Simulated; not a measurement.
The relaxed structure here is a generated cell of GeRh3: the first start was made by placing the elements on the sites of a structure type, and the end was not matched to a known phase here, so it may be hypothetical.

A relaxed structure of GeRh3. The numbers are results of r2SCAN (plane waves to 500 eV, PAW, scalar-relativistic), not measurements.

```xyz
8
Lattice="5.9944 0.0000 0.0000 -2.9972 5.1913 0.0000 0.0000 0.0000 4.0846" Properties=species:S:1:pos:R:3 pbc="T T T"
Rh     1.6604     0.0000     0.0000
Rh     0.8302     1.4380     2.0423
Rh    -0.8302     1.4380     0.0000
Rh     4.3339     0.0000     2.0423
Rh     2.1670     3.7533     0.0000
Rh    -2.1670     3.7533     2.0423
Ge     0.0000     3.4609     1.0211
Ge     2.9972     1.7304     3.0634
```

Problem. Determine the symmetry and give the standard cell with its independent sites.

Solution. Space group P6₃22 (No. 182); a = b = 5.994 Å, c = 4.085 Å, α = β = 90.00°, γ = 120.00°

```json
[
 {"atom": "Rh", "site": "6g", "symmetry": ".2.", "x": "0.0000", "y": "0.2770", "z": "0.0000"},
 {"atom": "Ge", "site": "2c", "symmetry": "3.2", "x": "0.3333", "y": "0.6667", "z": "0.2500"}
]
```

Problem. Give the shortest distances between elements (the closest pairs, up to four, under 3.6 Å).

Solution. Ge–Rh 2.41 Å; Rh–Rh 2.63 Å.

```json
{
  "volume_per_atom": "15.89 Å³",
  "band_gap": "no gap (metallic)",
  "Density of states at the Fermi level": "about 1.1 states/eV/atom (0.05 eV Fermi–Dirac broadening, 9×9×11 k-mesh)"
}
```

The calculation was run without spin polarisation, so it does not show whether the cell would be magnetic.

The run could not lose the symmetry of its start: the end is stationary, and may be a saddle point rather than a minimum.
